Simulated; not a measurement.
**How much do the gradients of Ga4SnS7 depend on the method?**

Cell: a refined structure from the COD whose atoms were relaxed with PBE, the cell held.

Space group Pc (No. 7); a = 7.2690, b = 6.3610, c = 12.4080 Å, β = 106.56°.

```
site  Wyckoff  site symmetry       x       y       z
 Ga1       2a              1  0.3763  0.4237  0.3309
 Ga3       2a              1  0.6327  0.9251  0.3246
 Ga5       2a              1  0.4995  0.7529  0.5655
 Ga7       2a              1  0.1252  0.9383  0.3218
  Sn       2a              1  0.9743  0.6200  0.5191
 S11       2a              1  0.0835  0.2744  0.2579
 S13       2a              1  0.7362  0.9407  0.5181
 S15       2a              1  0.6118  0.2662  0.2617
 S17       2a              1  0.3409  0.7561  0.2477
 S19       2a              1  0.2166  0.9356  0.5160
 S21       2a              1  0.8581  0.7318  0.2762
 S23       2a              1  0.4967  0.4134  0.5175
```

One atom of each set is listed.

First run. All values are calculated (DFT, PBE, plane waves and PAW, scalar-relativistic, 420 eV cutoff, Γ-centred 4×5×3 k-points, Fermi–Dirac smearing 0.02 eV), not measured.

| site | V_zz (10²¹ V/m²) | η |
| --- | --- | --- |
| Ga1 | -5.92 | 0.57 |
| Ga3 | -2.41 | 0.98 |
| Ga5 | 4.35 | 0.95 |
| Ga7 | -3.18 | 0.79 |
| Sn | -13.61 | 0.39 |
| S11 | -11.74 | 0.45 |
| S13 | -5.44 | 0.64 |
| S15 | -8.86 | 0.11 |
| S17 | -8.17 | 0.08 |
| S19 | -6.05 | 0.80 |
| S21 | 7.99 | 0.95 |
| S23 | -12.24 | 0.60 |

Second run. The same atoms and settings, except that the functional is r2SCAN and the cutoff is 500 eV.

Task: What does the second run give?

Result: 

```csv
site,V_zz,η,change of V_zz
Ga1,-6.12,0.57,-0.20
Ga3,-2.53,0.93,-0.12
Ga5,4.45,0.97,+0.10
Ga7,-3.34,0.77,-0.16
Sn,-14.65,0.37,-1.04
S11,-11.56,0.45,+0.18
S13,-5.31,0.62,+0.13
S15,-8.72,0.12,+0.14
S17,-8.09,0.09,+0.08
S19,-5.96,0.79,+0.09
S21,7.90,0.92,-0.09
S23,-12.04,0.60,+0.20
```

The largest change of V_zz is on Sn, from -13.61 to -14.65. In per cent, |V_zz| changes by +2 to +5 on Ga, +8 on Sn, -2 to -1 on S (all sites that start above 0.5). Isomer shifts (Sn against SnO₂, from the density at the nucleus and a line fitted to measured compounds for each functional; the lines scatter by about 0.1 mm/s, so smaller changes between functionals mean little): Sn 3.56 → 3.55 mm/s.

Without spin–orbit coupling (the program notes it for Sn) the gradients can shift by some per cent, and by up to a factor of two, as the program warns.
For the second run: The largest force is 0.3 eV/Å, so the atoms aren't at the calculated equilibrium and relaxing them would move these values. With these PAW files V_zz is typically within 2 to 3 % of all-electron values, but misses above 10 % occur on Sn.

Run times: of two timed runs behind this (inputs of 24 atoms), the shorter took 6.1 min of wall time and the longer 6.5 min, on 2 threads of Intel Xeon at 2.5 GHz (Skylake/Cascade Lake). Launch command: `dft run input.yaml --threads 2 --pin off --max-ram 5120MiB --backend cpu --events-out ev --progress --plain --runs-dir out`. The hosts were shared, and the program was a development build.
